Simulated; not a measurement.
An input:

Input:
```yaml
crystal:
  lattice:
    - [5.712558, 0.0, 0.0]
    - [0.0, 5.86678, 0.0]
    - [0.0, 0.0, 29.0]
  periodic: [true, true, false]
  atoms:
    - { symbol: Pt, position: [0.0, 0.0, 0.5] }
    - { symbol: Pt, position: [0.5, 0.5, 0.5] }
    - { symbol: Se, position: [0.1122319, 0.3805997, 0.4754356] }
    - { symbol: Se, position: [0.8877681, 0.6194003, 0.5245644] }
    - { symbol: Se, position: [0.3877681, 0.8805997, 0.4754356] }
    - { symbol: Se, position: [0.6122319, 0.1194003, 0.5245644] }
kpoints:
  mp_grid: { grid: [4, 4, 1] }
basis: { xc_grid: 2 }
hamiltonian:
  xc: pbe
  pseudopotentials: { kind: paw }
scf:
  occupations: { method: gaussian, width: 0.05 }
relax:
  f_tol: 0.02
  max_steps: 150
  cell: {}
output:
  eigenvalues: true
```

### Question
How many symmetry operations and irreducible k-points will the run report?

### Answer
4 operations, 9 of 16 k-points.

### Question
With a cutoff of 420 eV, how many plane waves at Γ?

### Answer
19049.

It took about 2.5 core-minutes (a rough figure) on shared server cores.

Space group P2_1/c (puckered pentagonal (PdSe2)-type). The layer was typed in or built on a layer type; whether it exists free-standing was not checked. The PBE relaxation kept the symmetry of its start; whether a distortion lowers the energy is not shown. The run is not spin-polarised. Scalar-relativistic: spin–orbit coupling is off unless named, which matters more the heavier the elements.

Potentials: the later of the program's two PAW sets.

The program is a plane-wave DFT code.
